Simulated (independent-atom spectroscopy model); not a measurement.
Calculated thin-foil intensities (RBEB ionisation, xraylib yields and rates) for an ideal detector. Only a fixed set of main lines is modelled (Kα, Kβ; from Sc Lℓ, Lη, Lα, Lβ1-4,6,15, Lγ1-3; from Gd Mα and Mβ, which are rough), and Siegbahn partners within 80 eV are merged at their weighted mean. Lines under 0.5 % are left out. Conditions: 120 keV beam, spectrum up to 10 keV.

Question: Which composition gives this spectrum?

```csv
energy (keV),relative intensity
0.183,19.5
2.253,3.8
2.382,1.1
2.558,100.0
2.683,36.1
2.755,8.3
2.763,0.68
2.836,5.5
2.965,2.0
3.181,1.4
4.453,1.1
5.031,28.2
5.489,12.4
5.497,1.9
5.593,2.8
5.851,4.6
6.327,2.1
6.610,1.1
```

In this model the signal per atom, relative to the largest, is 0.293 for the peak at 0.183, 1.00 for the peak at 2.558, 0.845 for the peak at 5.031.

A. Pr₂B₃Ru₃
B. PrB₂Ru₂
C. PrB₂Ru₃
D. Pr₂B₄Ru

Answer: C. Assignments: 0.183 B Kα1,2, 2.253 Ru Lℓ, 2.382 Ru Lη, 2.558 Ru Lα1,2, 2.683 Ru Lβ1, 2.755 Ru Lβ3,4, 2.763 Ru Lβ6, 2.836 Ru Lβ2,15, 2.965 Ru Lγ1, 3.181 Ru Lγ2,3, 4.453 Pr Lℓ, 5.031 Pr Lα1,2, 5.489 Pr Lβ1, 5.497 Pr Lβ4, 5.593 Pr Lβ3, 5.851 Pr Lβ2,15, 6.327 Pr Lγ1, 6.610 Pr Lγ2,3. Intensity over signal per atom gives B 19.5/0.293 ≈ 67, Ru 100.0/1.00 ≈ 100, Pr 28.2/0.845 ≈ 33, in the ratio 2 : 3 : 1.
